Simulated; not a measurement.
A starting guess for Sn:

```
CELL_PARAMETERS angstrom
      3.20620     0.00000     0.00000
     -1.60310     2.77665     0.00000
      0.00000     0.00000     2.98560
ATOMIC_POSITIONS crystal
  Sn 0.00000 0.00000 0.00000
```

Task: What pressure does plane-wave PAW LDA find here?

Result: -1.0 GPa.

Task: Cell and atoms are relaxed under the start's symmetry. What changes?

Result: The volume shrinks by 1.7 % and the energy changes by -4 meV/atom; space group P6/mmm. Structure at the end of this first relaxation, on a coarse k-mesh:
```
CELL_PARAMETERS angstrom
      3.16919     0.00000     0.00000
     -1.58460     2.74460     0.00000
      0.00000     0.00000     3.00252
ATOMIC_POSITIONS crystal
  Sn 0.00000 0.00000 0.00000
```

The start of the workflow was typed in or built on a structure type; neither database checked (COD, Materials Project) lists it. It is not the phase usual at ambient conditions (space group No. 141). Symmetry was held in the LDA relaxation; whether a distortion lowers the energy is not shown. Scalar-relativistic: spin–orbit coupling is off unless named, which matters more the heavier the elements.

Potentials: the later of the program's two PAW sets.
